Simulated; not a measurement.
Task: Monolayer Ge (flat triangular-type, P6/mmm in the vacuum cell, 1 atoms) is relaxed with PBE in a plane-wave PAW code. What in-plane lattice constant results?

Result: a = 2.765 Å.

Electronic character: metallic. Work function: about 4.5 eV (4.56 eV on a 24 × 24 k-mesh, 4.50 eV with the Fermi level of a 42 × 42 mesh). Gap with spin–orbit coupling: none.

The layer was typed in or built on a layer type; whether it exists free-standing was not checked. It is flat by the symmetry kept. The cell was relaxed with PBE under the symmetry of its start; its stability against distortions is not shown here. Spin–orbit coupling is left out wherever it is not named.

Potentials: the later of the program's two PAW sets.
